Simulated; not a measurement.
A short materials screen. Relaxing one composition in several structure types shows which are competitive, which pressure would favour, and how volume and gap change with structure.

The yardstick is VGe, CoSn type, P6/mmm. The reference is the lowest phase computed, which need not be the stable form in nature.

Levels of theory: energy: PBE, total energy at 0 K with the change to a 700 eV cutoff added (comparable within one formula alone); volume per atom: PBE, relaxed cell; gap: PBE; bulk modulus: PBE, equation-of-state fit.

Model phases, started by placing the elements on a structure type or from a typed cell, with no claim that they are known: VGe, CoSn type, P6/mmm; VGe, NiAs type; VGe, WC type, P-6m2; VGe, rock salt; VGe, NbAs type, I4₁md. Magnetic states: VGe, rock salt ferromagnetic, as set for this run; VGe, NbAs type, I4₁md ferromagnetic, as set for this run. Run without spin polarisation: VGe, CoSn type, P6/mmm, VGe, NiAs type, VGe, WC type, P-6m2. No gap (0.00) means none at this level, which can close a small real gap. Spin–orbit coupling is left out unless named.

Working rules: ΔE = E − E_ref; ΔV = V − V_ref; temperature scale ΔE/k_B = 11.605 K/meV × ΔE.

```csv
crystal,E (eV/atom),V (Å³/atom),gap (eV),B₀ (GPa),ΔE (meV/atom),ΔV (Å³/atom),ΔE/k_B (K)
"VGe, CoSn type, P6/mmm, reference",−3603.912,16.57,0.00,135,0.0,0.00,0
"VGe, NiAs type",−3603.862,14.57,0.00,146,32.5,−2.00,380
"VGe, WC type, P-6m2",−3603.851,14.56,0.00,146,61.0,−2.01,710
"VGe, rock salt",−3603.599,15.82,0.00,120,313.0,−0.75,3600
"VGe, NbAs type, I4₁md",−3603.688,15.66,0.00,–,224.0,−0.91,2600
```

Problem. A slip was made in one value of «ΔE (meV/atom)» and carried on. Locate it and redo the row.

Solution. The row of VGe, NiAs type shows 32.5. From its own inputs, ΔE = 1000 × (−3603.862 − (−3603.912)) = 50.0 meV/atom. Carried on: ΔE/k_B: 11.605 × 50.0 = 580 K. The other rows agree with the rules.

With the correction: In order of ΔE, lowest first: VGe, CoSn type, P6/mmm (0.0 ± 5.0), VGe, NiAs type (50.0 ± 5.0), VGe, WC type, P-6m2 (61.0 ± 5.0), VGe, NbAs type, I4₁md (224.0 ± 5.0), VGe, rock salt (313.0 ± 5.0). The ± follows from allowances picked for this note (energy 0.004 eV/atom, 3 meV/atom on the figure itself), carried to first order and added in quadrature, each row's own inputs moving alone; ≈ joins neighbours closer than their two ± added in quadrature.

Vibrational free energy is left out, and phases that were not computed could lie lower. Rows are a sample of the computed phases of this formula. Limits of the draw: a spread of over 30 meV/atom, none over 0.9 eV/atom above the reference, within 8 meV/atom of the lowest or within 3 meV/atom of a neighbour. As a rule kept out of such tables: 4f compounds, open-shell compounds run without a Hubbard term, cells found unstable in the tests at hand, cells close to a higher symmetry, and runs set to a pressure or over 12 % in volume from the crystal's fullest run. A dash marks a value that is not given here.
